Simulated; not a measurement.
ZnSiP2:
```xyz
8
Lattice="-2.6530 2.6530 5.1907 2.6530 -2.6530 5.1907 2.6530 2.6530 -5.1907" Properties=species:S:1:pos:R:3 pbc="T T T"
Zn     0.0000     2.6530     2.5953
Zn     0.0000     0.0000     0.0000
Si     2.6530     0.0000     2.5953
Si     0.0000     0.0000     5.1907
P      1.3265     1.3948    -1.2977
P      1.3265     1.2582     3.8930
P      3.9112     1.3265     1.2977
P     -1.2582     1.3265     6.4884
```

Relaxed with LDA. Special points in fractions of this cell's reciprocal vectors: Γ (0.000, 0.000, 0.000); X (0.000, 0.000, 0.500); P (0.250, 0.250, 0.250); N (0.000, 0.500, 0.000); M (0.500, 0.500, -0.500); S (0.315, 0.685, -0.315); S0 (-0.315, 0.315, 0.315); R (-0.131, 0.131, 0.500); G (0.500, 0.500, -0.131).

List the band energies nearest the valence-band maximum at these points for DFT-LDA with PAW potentials.

In eV from the valence-band maximum; about four levels below and three above (degenerate sets whole), none deeper than 8.9 eV; points with the same levels are listed once.

```csv
k,below,above
Γ,-2.52 -2.52 -0.11 -0.11 0.00,1.11 1.73 2.69
X,-1.10 -1.10 -0.60 -0.60,1.93 1.93 3.08 3.08
P,-1.12 -1.12 -0.96 -0.96,2.67 2.67 2.95 2.95
N,-2.32 -1.88 -1.59 -0.88,2.68 2.78 2.96
M,-1.95 -1.95 -1.24 -1.24,1.30 1.30 1.53 1.53
S,-2.36 -2.15 -1.08 -0.68,1.48 2.78 2.87
R,-1.21 -1.21 -0.98 -0.98,2.27 2.27 3.45 3.45
```

Space group I-42d (chalcopyrite). The LDA relaxation kept the symmetry of its start.

Potentials: the later of the program's two PAW sets.
